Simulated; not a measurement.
Q: Cu3Pt (Cu3Au type, Pm-3m) is relaxed with the unnamed program at the PBE level (PAW). What lattice parameters of the conventional cell result?

A: a = 3.728 Å.

The first step of the workflow began from a Materials Project structure, measured or hypothetical; the Crystallography Open Database files this formula in space group No. 221, but the cells were not matched. Its standing as an ambient phase is unchecked. Symmetry was held in the PBE relaxation; of distortions, only those at the zone centre were tested. No spin polarisation was allowed. Scalar-relativistic: spin–orbit coupling is off unless named, which matters more the heavier the elements.

Potentials: the later of the program's two PAW sets.
